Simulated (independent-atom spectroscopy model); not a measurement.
**Neutron scattering length density of TbGa₂**

Material: TbGa₂, density 7.886 g/cm³ (from a cell in the Crystallography Open Database). Computed from tabulated neutron scattering lengths and cross sections; absorption goes as the wavelength, and magnetic scattering is left out.

Input settings:

```yaml
task: "neutron"
elements: ["Tb", "Ga"]
counts: [1, 2]
density: 7.886   # g/cm^3
wavelength: 1.54   # A
hydrogen: "none present"
```

Wavelength 1.54 Å.

* Scattering length density: 3.49 × 10⁻⁶ Å⁻²
* Critical q: 0.0132 Å⁻¹
* Absorption coefficient: 0.394 cm⁻¹
* Incoherent coefficient: 0.00516 cm⁻¹
* N × coherent cross section (no crystal structure): 0.321 cm⁻¹
* 1/e length, absorption and incoherent: 25.1 mm
* X-ray scattering length density at Cu Kα (rₑNΣf₁, Henke): 51.7 × 10⁻⁶ Å⁻²
